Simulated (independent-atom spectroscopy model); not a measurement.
SmSb: ion backscattering

Material: SmSb, density 7.34 g/cm³ (from a cell in the Crystallography Open Database). Simulated ion backscattering from a thin film (Rutherford cross sections with L'Ecuyer screening, mean atomic weights, no energy loss or resonances); ideal resolution, and atoms about as light as the ion give no peak.

Input settings:

```yaml
task: "rbs"
elements: ["Sm", "Sb"]
counts: [1, 1]
density: 7.34   # g/cm^3
ion: "He"
ion_energy: 2.3   # MeV
scattering_angle: 170   # deg
```

Conditions: 2.3 MeV ⁴He ions, scattering angle 170°.

| energy (keV) | assignment | relative intensity | kinematic factor | cross section (b/sr) |
| --- | --- | --- | --- | --- |
| 2019 | Sb | 67.8 | 0.8776 | 2.56 |
| 2069 | Sm | 100.0 | 0.8997 | 3.78 |

**Question.** How do the shares of the listed intensity compare with the atomic fractions?

**Answer.** Sm: 59.6 % of the intensity, 50.0 % of the atoms; Sb: 40.4 % of the intensity, 50.0 % of the atoms. The Rutherford cross section grows roughly as Z².
